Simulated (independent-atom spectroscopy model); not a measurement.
## Ion backscattering of PrMnSi₂

Material: PrMnSi₂, density 5.822 g/cm³ (from a DFT-relaxed cell). Simulated ion backscattering from a thin film (Rutherford cross sections with L'Ecuyer screening, mean atomic weights, no energy loss or resonances); ideal resolution, and atoms about as light as the ion give no peak.

Conditions: 2.3 MeV ⁴He ions, scattering angle 165°.

| energy (keV) | assignment | relative intensity | kinematic factor | cross section (b/sr) |
| --- | --- | --- | --- | --- |
| 1308 | Si | 10.9 | 0.5688 | 0.191 |
| 1726 | Mn | 17.9 | 0.7505 | 0.625 |
| 2057 | Pr | 100.0 | 0.8943 | 3.49 |

Task: How do the shares of the listed intensity compare with the atomic fractions?

Result: Pr: 77.6 % of the intensity, 25.0 % of the atoms; Mn: 13.9 % of the intensity, 25.0 % of the atoms; Si: 8.5 % of the intensity, 50.0 % of the atoms. The Rutherford cross section grows roughly as Z².
